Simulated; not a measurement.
BiTe — ²⁰⁹Bi NMR of the central transition

Cell: a COD entry, ions relaxed with PBE at fixed cell.

```cif
data_BiTe
_symmetry_space_group_name_H-M 'P-3m1'
_symmetry_Int_Tables_number 164
_cell_length_a 4.4230
_cell_length_b 4.4230
_cell_length_c 24.0020
_cell_angle_alpha 90.000
_cell_angle_beta 90.000
_cell_angle_gamma 120.000
loop_
_atom_site_label
_atom_site_type_symbol
_atom_site_symmetry_multiplicity
_atom_site_Wyckoff_symbol
_atom_site_fract_x
_atom_site_fract_y
_atom_site_fract_z
Bi1 Bi 2 c 0.0000 0.0000 0.1248
Bi3 Bi 2 d 0.3333 0.6667 0.2917
Bi5 Bi 2 d 0.6667 0.3333 0.4649
Te7 Te 2 d 0.3333 0.6667 0.0536
Te9 Te 2 d 0.6667 0.3333 0.2088
Te11 Te 2 c 0.0000 0.0000 0.3638
```

One atom of each set is listed.

Computed with an electronic-structure code: DFT, r2SCAN, plane waves and PAW, scalar-relativistic, 500 eV cutoff, Γ-centred 9×9×2 k-points, Fermi–Dirac smearing 0.05 eV.

²⁰⁹Bi has I = 9/2 and Q = -516.0 mb (Pyykkö 2018); at 23.5 T its Larmor frequency is ν₀ = 163.6 MHz (from the bare nuclear moment; shielding lowers the observed one by a per cent or two). Only the quadrupole interaction is simulated: positions count from each site's isotropic chemical shift, and shift anisotropy, dipolar and J coupling are left out, though they dominate static lines narrower than about 10 kHz.

(1) What does the ²⁰⁹Bi spectrum (static powder) show for each site?

Results:

(1) 

```csv
site,first shell,C_Q (MHz),η,P_Q (MHz),δ_QIS (ppm),breadth (kHz)
Bi1,6 Te at 3.07–3.25 Å,-10.9,0.00,10.9,-6.18,5.26
Bi3,6 Te at 3.08–3.24 Å,-34.9,0.00,34.9,-63.0,53.7
Bi5,"3 Bi at 3.06 Å, 3 Te at 3.52 Å",-56.0,0.00,56.0,-163,138
```

δ_QIS = −(ν_Q²/30ν₀²)[I(I+1) − 3/4](1 + η²/3) × 10⁶ ppm with ν_Q = 3|C_Q|/[2I(2I−1)]; it falls as 1/B₀² in ppm, and the breadth as 1/B₀ in kHz.

An axis of threefold or higher order runs through Bi1, Bi3 and Bi5, so V_zz lies along it and η is zero.

The largest force is 0.3 eV/Å, so the atoms aren't at the calculated equilibrium and relaxing them would move these values. Spin–orbit coupling is left out, which by the program's warning shifts gradients at and beside heavy atoms such as Bi by some per cent, and by up to a factor of two. Newer work puts Q(²⁰⁹Bi) near −420 mb, which would lower these couplings by about a fifth. With a gap of 0.11 eV under a smearing of 0.05 eV the band edges are partly filled, so small gradients can hang on the smearing and the k-mesh.

The run took 4.2 min of wall time (4.2 min of CPU time) and 2.1 GiB at its peak, on 1 thread of Arm Neoverse V1 (aarch64; 8 cores open to the job, memory cap 3.0 GiB, no GPU), a shared host with a load of 0.6 a core.
